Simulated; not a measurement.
## Li3Si3Ag2, a strained cell with displaced atoms

```xyz
16
Lattice="5.9945 0.0476 0.0166 0.0476 5.8257 0.1040 0.0169 0.1059 6.2832" Properties=species:S:1:pos:R:3 pbc="T T T"
Si    1.5156    1.5171    1.7167
Si    1.5387    1.4412    4.7019
Si    4.3808    4.4670    4.7892
Si    4.4266    4.4147    1.7402
Ag    0.0537    0.1786    6.2666
Ag    2.9235    0.0795    3.0639
Ag    3.0983    3.0027    6.3365
Ag    0.0663    2.9271    3.2060
Li    5.9344    0.1485    3.1956
Li    3.0086    0.1391    0.1225
Li    3.0768    2.9367    3.0580
Li    5.9333    3.0940    6.2745
Si    1.5337    4.4252    1.6898
Si    4.5720    1.5626    4.6579
Li    4.4582    1.5115    1.5988
Li    1.5432    4.3889    4.8726
```

The numbers come from plane-wave PAW DFT: PBE, no spin polarisation, 420 eV, 3×3×3 Γ-centred k points, fermi-dirac occupations (width 0.1 eV). Nothing was relaxed.

**Question.** What does the stress say?

**Answer.** The pressure is 10.9 GPa (compression positive), so with the atoms held at these fractions the cell would first expand; the forces are large, so a full relaxation may end otherwise. The principal stresses 8.4, 10.5, 13.7 GPa differ, so its shape would change too.

**Question.** Which atom feels the largest force, and which way?

**Answer.** The largest is on Si1: 1.28 eV/Å, components (-0.64, 0.35, -1.05). It makes 156° with the line to a nearest neighbour, Ag6 at 2.42 Å, pointing away from it.

**Question.** Is there a gap?

**Answer.** It is a metal, with about 3.3 states/eV a cell as the mean within 0.25 eV of the Fermi level, mostly Si p (59 %).

**Question.** How is the charge shared?

**Answer.** Bader charges in e: Li +0.83, Si -0.46 to -0.31, Ag -0.75 to -0.65. In the mean Li gives up most and Ag takes most.

**Question.** What do density and ELF say about some of the short contacts?

**Answer.** Si–Li at 2.40 Å: least valence density 0.15 e/Å³ and ELF 0.05 there. Li–Li at 2.46 Å: least valence density 0.07 e/Å³ and ELF 0.06 there. Ag–Li at 2.49 Å: least valence density 0.13 e/Å³ and ELF 0.04 there. Si–Ag at 2.42 Å is left out, since its least density falls inside a PAW sphere. These are pseudo-fields; inside the PAW spheres they differ from the all-electron ones.

Origin: a strained cell with displaced atoms, so it need not be a known compound. Caveats: the k mesh is coarse if the cell is a metal.

Cost: the run behind this (16 atoms in its input) took 2.3 min on 2 threads (processor not recorded). The program was a development build.
